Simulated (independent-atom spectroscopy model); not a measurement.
k-ratios are calculated against notional pure-element standards by Monte Carlo with 8000 tracks; absorption is included, secondary fluorescence is not, and H to Be give no line.

Task: At 20 keV and take-off angle 52.5° a compound of density 7.274 g/cm³ gives the k-ratios Eu Lα 0.333, Ga Kα 0.495, Cu Kα 0.154. It holds only these elements. What is its simplest formula?

Result: The composition follows by iterating the matrix correction: EuGa₃Cu, with mass fractions Eu 35.8 %, Ga 49.2 %, Cu 15.0 %. The matrix corrections, mass fraction over k-ratio, are Eu 1.07, Ga 0.99, Cu 0.97; the escaping fractions of the generated X-rays are Eu 0.95, Ga 0.96, Cu 0.95.

Run: 0.73 s of CPU time on 1 thread of Intel(R) Xeon(R) Processor @ 2.60GHz (shared host), peak memory 0.87 GiB. The time includes the standards where they had not yet been cached.
